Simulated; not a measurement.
ZrGeS:
```cif
data_Ge2S2Zr2
_chemical_formula_sum 'Zr2 Ge2 S2'
_space_group_name_H-M_alt 'P 1'
_space_group_IT_number 1
_cell_length_a 3.57593
_cell_length_b 3.57593
_cell_length_c 7.92990
_cell_angle_alpha 90.000
_cell_angle_beta 90.000
_cell_angle_gamma 90.000
loop_
_space_group_symop_operation_xyz
  'x, y, z'
loop_
_atom_site_label
_atom_site_type_symbol
_atom_site_fract_x
_atom_site_fract_y
_atom_site_fract_z
_atom_site_occupancy
Zr1 Zr 0.00000 0.50000 0.72360 1
Zr2 Zr 0.50000 0.00000 0.27640 1
Ge1 Ge 0.50000 0.50000 0.00000 1
Ge2 Ge 0.00000 0.00000 0.00000 1
S1 S 0.00000 0.50000 0.37984 1
S2 S 0.50000 0.00000 0.62016 1
```

Relaxed with LDA.

Question: Decompose the optical modes at the zone centre into irreducible representations, and say which are infrared and Raman allowed.

Answer: Point group 4/mmm: Γ_opt = 2A1g + 2A2u + B1g + 3Eg + 2Eu. Infrared: A2u, Eu. Raman: A1g, B1g, Eg.

Question: Assign frequencies (DFPT, the unnamed program at the LDA level (PAW)).

Answer: Eg 124, Eu 132, B1g 171, A1g 209, A2u 233, Eg 237, Eu 260, A1g 294, A2u 299, Eg 308 cm⁻¹.

Subscripts of B labels follow the axes of the standard setting.

Space group P4/nmm. The workflow started from a Materials Project entry (that database holds measured and hypothetical structures alike); the Crystallography Open Database files this formula in space group No. 129, but the cells were not matched. Its standing as an ambient phase is unchecked. Symmetry was held in the LDA relaxation; whether a distortion lowers the energy is not shown. No spin polarisation was allowed. As this level gives no gap, phonon frequencies hold no LO–TO term and depend on the k-mesh and smearing (Fermi–Dirac, 0.1 eV here).

Potentials: the later of the program's two PAW sets.
